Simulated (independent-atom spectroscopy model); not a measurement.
X-ray reflectivity of Zr / Nb / MgO

Simulated: specular X-ray reflectivity by Parratt recursion with Névot-Croce roughness and Henke factors; no beam divergence or background; θ is the grazing angle of incidence, not 2θ. Photon energy 8047.8 eV; layers from the top.

```tsv
layer	density (g/cm³)	thickness (nm)	roughness of its top (nm)
Zr	6.11	20.5	0.74
Nb	7.48	4.05	0.9
MgO	3.58	substrate	0.49
```

```csv
θ (°),log₁₀ R
0.09,-0.01
0.13,-0.02
0.17,-0.03
0.21,-0.04
0.25,-0.06
0.29,-0.09
0.33,-0.20
0.37,-1.13
0.41,-0.91
0.45,-1.21
0.49,-2.77
0.53,-1.61
0.57,-1.59
0.61,-2.25
0.65,-3.13
0.69,-2.17
0.73,-2.18
0.77,-2.76
0.81,-3.96
0.85,-2.81
0.89,-2.72
0.93,-3.15
0.97,-4.32
1.01,-3.42
1.05,-3.24
1.09,-3.57
1.13,-4.63
1.17,-3.91
1.21,-3.64
1.25,-3.88
1.29,-5.01
1.33,-4.47
1.37,-3.98
1.41,-4.07
1.45,-4.76
1.49,-5.41
1.53,-4.43
1.57,-4.32
1.61,-4.69
1.65,-6.00
1.69,-5.04
1.73,-4.70
1.77,-4.85
1.81,-5.55
1.85,-5.82
1.89,-5.17
1.93,-5.14
1.97,-5.54
2.01,-6.35
2.05,-5.71
```

The reflectivity stays below one half from 0.37° on. Away from its ends the grid shows 11 minima deeper than 0.02 in log₁₀ R, and log₁₀ R is -5.7 at 2.05°.
